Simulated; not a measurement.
## LuAs: input and output

input.yaml

```yaml
crystal:
  lattice:
    - [0.0, 2.82865, 2.82865]
    - [2.82865, 0.0, 2.82865]
    - [2.82865, 2.82865, 0.0]
  atoms:
    - { symbol: Lu, position: [0.0, 0.0, 0.0] }
    - { symbol: As, position: [0.5, 0.5, 0.5] }
  symmetry: { tolerance: 0.0003 }
kpoints:
  mp_grid: { grid: [10, 10, 10], shift: [0, 0, 0] }
  band_path:
    path:
      - [0.0, 0.0, 0.0]
      - [0.5, 0.0, 0.5]
      - [0.625, 0.25, 0.625]
      - [0.375, 0.375, 0.75]
      - [0.0, 0.0, 0.0]
      - [0.5, 0.5, 0.5]
      - [0.5, 0.25, 0.75]
      - [0.5, 0.0, 0.5]
    npoints: 8
magnetization:
  spin_polarized: false
scf:
  occupations: { method: fermi_dirac }
  lower_state_search: "off"
  max_iter: 200
hamiltonian:
  pseudopotentials: { kind: paw }
  xc: r2scan
basis:
  ecutwfc: 500
  fft_grid_basis: typed
output:
  forces: true
  stress: true
  eigenvalues: true
  bader: true
  populations: true
  elf: true
  write_potential: true
  volumetric_format: npy
  dos:
    e_range: [-12, 8]
    de: 0.05
    projected: { site_lists: { As: [As], Lu: [Lu] } }
checkpoint:
  read: saved_state
```

The run starts from an earlier solution of this cell. 

Excerpt of what it printed:

```
SCF iter   1: F=-19611.6882 eV  Δρ=1.23e-3  dr2=4.26e-4  dr2_τ=3.21e-4
SCF iter   2: F=-19611.6884 eV  Δρ=6.81e-4  dr2=1.33e-4  dr2_τ=2.96e-5
SCF iter   3: F=-19611.6884 eV  Δρ=4.10e-4  dr2=6.81e-5  dr2_τ=6.60e-6
SCF iter   4: F=-19611.6885 eV  Δρ=1.03e-4  dr2=3.48e-6  dr2_τ=4.45e-7
SCF iter   5: F=-19611.6885 eV  Δρ=3.21e-5  dr2=2.55e-7  dr2_τ=3.59e-8
SCF iter   6: F=-19611.6885 eV  Δρ=1.74e-5  dr2=1.41e-7  dr2_τ=8.23e-9
SCF iter   7: F=-19611.6885 eV  Δρ=3.68e-6  dr2=2.24e-9  dr2_τ=1.67e-9
Free energy (F): -19611.6885 eV
Harris-Foulkes:  -19611.6885 eV  (|F-HF|=3.81e-9)
Internal energy: -19611.6828 eV  (E = F + TS)
E sigma→0 (E₀):  -19611.6856 eV
Entropy (-TS):   -0.0057 eV (-2.849 meV/atom)
Fermi energy:    13.6474 eV
--- Per-component energies (eV) ---
  E_band       = -195.8763
  E_kinetic    = 524.9187
  E_local      = -8181.8432  (includes V_loc(G=0)·N_el)
  E_nonlocal   = -100.9825
  E_hartree    = 3668.6650
  E_xc         = -290.9853
  E_vxc        = -379.1630  (∫ρ·V_xc dr)
  E_paw        = -9230.8033  (= ΣΔE_a)
  E_vpaw       = 583.7285  (= ΣTr[D̂ρ^β])
  E_aug_tail   = 0.0000  (compensation charges beyond the density's cutoff)
  E_vtau       = 20.1353  (kinetic-family band-sum trace: ∫τ·v_τ [+ j·A + Jᵃ·Aᵃ] dr)
  E_ewald      = -5999.8723
  E_core_change = -0.7799  (= ΣΔE_core)
  E_smearing   = -0.0057  (= −TS)
--- Stress (GPa, compression-positive) ---
        0.8712       0.0000       0.0000
        0.0000       0.8712       0.0000
        0.0000       0.0000       0.8712
  P = ⅓ Tr σ = 0.8712 GPa (8.712 kbar)
--- Löwdin populations: 2 sites ---
  site symbol       q [e]
     0     Lu     24.4583
     1     As     15.4995
  spilling = 0.0011 (of n_electrons = 40.0000)
```

Origin: a known structure type with other elements, at an estimated volume, so it need not be a known compound.

Run time: the run behind this (2 atoms in its input) needed 21 s of wall time on one thread (processor not recorded). The program was a development build.
